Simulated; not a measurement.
With PBEsol in a plane-wave PAW code, Nb2O5 in the monoclinic phase (C2/m; Nb on 4i, O on 4i, O on 2a, O on 4i) relaxes to a = 12.869 Å, b = 3.820 Å, c = 3.958 Å, β = 90.7°. O on 2a has 2 nearest neighbours from 1.90 Å (linear). Its formation energy from the elements is -2.65 eV/atom, with no fitted shifts.

It is gapped at this level: 2.17 eV (indirect). The screened hybrid HSE06 puts the gap at 3.62 eV. Gap from PBEsol with spin–orbit coupling: 2.17 eV. The electron mass is 0.43, 0.46, 1.9 mₑ (principal values).

The bulk modulus is 146 GPa.

The workflow started from a Materials Project entry (that database holds measured and hypothetical structures alike); the Crystallography Open Database copy checked does not list it. COD files the formula under space group No. 3, 15, 139, so this cell is another polymorph or a model. Its standing as an ambient phase is unchecked. The cell was relaxed with PBEsol under the symmetry of its start; its stability against distortions is not shown here. The run is not spin-polarised. The references are the lowest solids computed at this level, not always the standard phases (solids in place of the gases). Scalar-relativistic: spin–orbit coupling is off unless named, which matters more the heavier the elements.

Potentials: the later of the program's two PAW sets.
